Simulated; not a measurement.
Mg2Ge (anti-fluorite)

```
CELL_PARAMETERS angstrom
      0.00000     3.18355     3.18355
      3.18355     0.00000     3.18355
      3.18355     3.18355     0.00000
ATOMIC_POSITIONS crystal
  Ge 0.00000 0.00000 0.00000
  Mg 0.25000 0.25000 0.25000
  Mg 0.75000 0.75000 0.75000
```

E(V) scan at fixed shape, V₀ the volume above. Symmetry pins the atoms to their sites.

Level of theory: r2SCAN (plane waves to 500 eV, PAW, scalar-relativistic). k mesh 9×9×9 (Γ-centred), Fermi-Dirac smearing 0.05 eV. E stands for the smeared free energy. Stress and pressure are positive under compression. Mg2Ge was relaxed with its symmetry unable to fall. ΔE is measured from the relaxed starting cell.

```
V (Å³/atom)  ΔE (meV/atom)
-----------  -------------
20.220                14.9
20.435                10.2
20.650                 6.4
20.865                 3.5
21.080                 1.5
21.295                 0.4
21.510                 0.0
21.725                 0.4
21.940                 1.5
22.155                 3.2
22.371                 5.6
22.586                 8.6
22.801            withheld
```

Fit a third-order Birch-Murnaghan form (E₀, V₀, B₀, B₀′ free) to the given rows and predict ΔE at V = 22.801.

Least squares on the 12 given rows: ΔE = E₀ + (9V₀B₀/16)·y²·[2 + (B₀′ − 4)y], y = (V₀/V)^(2/3) − 1, with V₀ = 21.507 Å³/atom, B₀ = 55.50 GPa (160.2 GPa = 1 eV/Å³; the term in eV is multiplied by 1000), B₀′ = 4.40, E₀ = 0.01 meV/atom; root-mean-square residual 0.02 meV/atom. At 22.801 the fit gives 12.1 meV/atom; the calculation gives 12.2 meV/atom, so the extrapolation is off by -0.1 (-0.8 %). For the pressure the fit gives -2.85 GPa against the computed -2.89 GPa.

(A scan under strain: stresses follow from slopes of the energy per volume, elastic moduli from its curvatures.)
